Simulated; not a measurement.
Y$_{2}$N in space group P4/mmm (No. 123; Y on 1a, Y on 1d, N on 1c), the unnamed program at the PBE+D3(BJ) level (PAW), all energies at zero smearing, with the estimated change up to a 700 eV cutoff added, with one set of potentials and settings (totals compare only within such a set). Cell of 3 atoms (2 Y, 1 N): -8085.355 eV.

| element | reference phase | E (eV/atom) |
|---|---|---|
| Y | P6_3/mmc, 2 atoms in the cell | -3849.0349 |
| N | P4_2/mnm, 4 atoms in the cell | -384.0808 |

Formation energy per atom, worked out: (-8085.355 − 2×(-3849.0349) − 1×(-384.0808))/3 = -1.068 eV/atom (-103 kJ per mol of atoms), at 0 K, without zero-point energy or fitted corrections.

A made-up cell: these elements were put on the sites of a structure type; neither database checked (COD, Materials Project) lists it. Whether it is the stable phase at ambient conditions was not checked. Symmetry was held in the PBE+D3(BJ) relaxation; its stability against distortions is not shown here. No spin polarisation was allowed. The references are the lowest solids computed at this level, not always the standard phases (solids in place of the gases).

Potentials: the earlier of the program's two PAW sets.
